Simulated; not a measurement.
## YRh (Pm-3m), a vibration from a frozen displacement

Method: DFT PBE, scalar-relativistic, plane waves, PAW. Cutoff 420 eV, Γ-centred 14×14×14 k-points, Gaussian smearing of 0.15 eV. No spin polarisation. Energies are free energies at this smearing, counted from the undisturbed cell; pressure is positive in compression.

The starting cell (as given, not relaxed at this level; it stands at 2.7 GPa, and it needn't be the usual structure):

```
Y Rh
1.0
     3.40700    0.00000    0.00000
     0.00000    3.40700    0.00000
     0.00000    0.00000    3.40700
Y Rh
1 1
Cartesian
  1.7035 1.7035 1.7035
  0.0000 0.0000 0.0000
```

Every Y atom is moved by x along the Cartesian unit vector (0.707, -0.707, 0.000); the cell and all other atoms stay fixed. The cell's volume is 39.55 Å³; the moved atoms weigh 88.906 u together and the others 102.906 u.

| x (Å) | ΔE (meV/cell) | total force on the moved atoms along the move (eV/Å) | pressure (GPa) |
| --- | --- | --- | --- |
| -0.2000 | 76.65 | 0.7870 | 3.7787 |
| -0.1000 | 18.76 | 0.3780 | 2.9500 |
| 0.0000 | 0.00 | 0.0000 | 2.6793 |
| 0.0500 | 4.66 | -0.1868 | 2.7466 |
| 0.1500 | 42.60 | -0.5770 | 3.2926 |

Q: What frequency belongs to this motion?

A: The force constant is k = −dF/dx = 3.751 eV/Å², from the parabola through x = -0.1000, 0 and 0.0500. In every cell the moved atoms swing against the rest, so the mass is μ = m₁m₂/(m₁ + m₂) = 47.697 u, and ν̃ = 521.5 cm⁻¹ × √(|k|/μ) = 146 cm⁻¹, at this cell's pressure of 2.7 GPa. To first order in x, and within 1 %, the force on every atom lies along the move and, within each of the two groups, in proportion to the atom's mass, so this is itself a mode at the zone centre of this cell.

Q: How far does the harmonic law reach?

A: At x = -0.200 Å, kx²/2 = 75.02 meV against the computed 76.65 meV (+2.2 %): the well is still close to harmonic there.

In a metal these slopes depend on the k mesh and the smearing.

Run times: 5 of the runs behind this (PBE single point; inputs of 2 atoms) needed 5.4 to 38 s of wall time each (median 25 s), on one thread (processor not recorded). Launch command: `dft run input.yaml --threads 1 --pin off --max-ram 1228MiB --backend cpu --events-out ev --progress --plain --runs-dir out`. The program was a development build.
